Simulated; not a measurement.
Given:

Ca4Sb2O:
Space group I4/mmm (No. 139); a = 4.6398 Å, b = 4.6398 Å, c = 16.1235 Å, α = 90.00°, β = 90.00°, γ = 90.00°

| atom | site | symmetry | x | y | z |
|---|---|---|---|---|---|
| Ca | 4e | 4mm | 0.0000 | 0.0000 | 0.3351 |
| Ca | 4c | mmm. | 0.0000 | 0.5000 | 0.0000 |
| Sb | 4e | 4mm | 0.0000 | 0.0000 | 0.1395 |
| O | 2b | 4/mmm | 0.0000 | 0.0000 | 0.5000 |
(The calculation used a cell of 7 atoms; values per cell refer to that cell.)

This is the PBEsol-relaxed structure.

### Question
All from PBEsol in a plane-wave PAW code, unless another level is named. Estimate the Born charges (a third of the trace).

### Answer
Ca +2.26 to +2.40, Sb -3.04, O -3.23 e.

### Question
And the Bader charges?

### Answer
Ca +1.32 to +1.36, Sb -1.93, O -1.49 e.

### Question
And the electronic dielectric constant ε∞ (DFPT)?

### Answer
9.63 (xx = yy), 8.51 (zz).

The first step of the workflow began from a Materials Project structure, measured or hypothetical; the Crystallography Open Database files this formula in space group No. 139, but the cells were not matched. Whether it is the stable phase at ambient conditions was not checked. Symmetry was held in the PBEsol relaxation; its stability against distortions is not shown here. Spin–orbit coupling is left out wherever it is not named.

Potentials: the later of the program's two PAW sets.
